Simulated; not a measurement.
Rb₂S (anti-fluorite), conventional cell a = 7.674 Å, b = 7.674 Å, c = 7.674 Å, α = 90.00°, β = 90.00°, γ = 90.00°. The calculation uses the primitive cell of 3 atoms, to which meshes and values per cell refer.

E(V) scan at fixed shape, V₀ the volume above. Symmetry pins the atoms to their sites.

Method: PBEsol (plane waves to 420 eV, PAW, scalar-relativistic). k mesh 8×8×8 (Γ-centred), Fermi-Dirac smearing 0.05 eV. The energy includes the smearing's −TS. Compression counts positive. Rb2S was relaxed with its symmetry unable to fall. ΔE is measured from the relaxed starting cell.

| V (Å³/cell) | ΔE (kJ/mol of atoms) | P (GPa) |
|---|---|---|
| 94.89 | 7.01 | 4.53 |
| 97.90 | 4.60 | 3.47 |
| 100.92 | 2.79 | 2.55 |
| 103.93 | 1.49 | 1.77 |
| 106.94 | 0.63 | 1.09 |
| 109.95 | 0.15 | 0.50 |
| 112.97 | 0.00 | 0.00 |
| 115.98 | 0.14 | -0.44 |
| 118.99 | 0.52 | -0.82 |
| 122.00 | 1.11 | -1.14 |
| 125.02 | 1.89 | -1.42 |
| 128.03 | 2.82 | -1.67 |
| 131.04 | 3.90 | -1.87 |

Key numbers:

The pressure at the smallest volume comes out as 4.53 GPa and the energy cost of the largest compression comes out as 72.6 meV/atom. The energy cost of the largest expansion comes out as 40.4 meV/atom and the bulk modulus B₀ (third-order Birch-Murnaghan fit) comes out as 17.6 GPa. The pressure derivative B₀′ (fit) is 4.5 and the equilibrium volume of the fit is 37.65 Å³/atom. The pressure for 5 % compression (fit) is 1.0 GPa.

The 13 points together took roughly 60 core-seconds.

(A scan under strain: stresses follow from slopes of the energy per volume, elastic moduli from its curvatures.)
